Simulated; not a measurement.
HgTe:
```
HgTe
1.0
    4.74246     0.00000     0.00000
   -2.37123     4.10709     0.00000
    0.00000     0.00000    10.40142
Hg Te
3 3
Cartesian
  0.74536   1.29100   0.00000
  3.25174   0.00000   3.46714
 -1.62587   2.81609   6.93428
  1.15863   2.00680   5.20071
  2.42520   0.00000   8.66785
 -1.21260   2.10029   1.73357
```

Relaxed with PBE. Special points in fractions of this cell's reciprocal vectors: Γ (0.000, 0.000, 0.000); M (0.500, 0.000, 0.000); K (0.333, 0.333, 0.000); A (0.000, 0.000, 0.500); L (0.500, 0.000, 0.500); H (0.333, 0.333, 0.500).

Q: List the band energies nearest the valence-band maximum at these points for PBE (plane waves, PAW).

A: In eV from the valence-band maximum; about four levels below and three above (degenerate sets whole), none deeper than 8.9 eV; points with the same levels are listed once.

```tsv
k	below	above
Γ	-1.21 -1.21 -0.18 -0.18 -0.13	0.64 2.13 2.13
M	-1.91 -1.22 -0.99 -0.80	0.90 1.62 1.83
K	-2.50 -2.50 -1.22 -0.89 -0.89	0.96 1.68 1.68
A	-1.26 -1.26 -0.28 -0.28 0.00	1.44 1.44 2.17
L	-1.94 -1.83 -0.98 -0.68	1.07 1.65 2.46
H	-2.09 -2.09 -1.87 -0.81	1.82 2.19 2.19
```

Space group P3_121. The first step of the workflow began from a Materials Project structure, measured or hypothetical; the Crystallography Open Database copy checked does not list it. It is not the phase usual at ambient conditions (space group No. 216). The cell was relaxed with PBE under the symmetry of its start; its stability against distortions is not shown here. Scalar-relativistic: spin–orbit coupling is off unless named, which matters more the heavier the elements.

Potentials: the later of the program's two PAW sets.
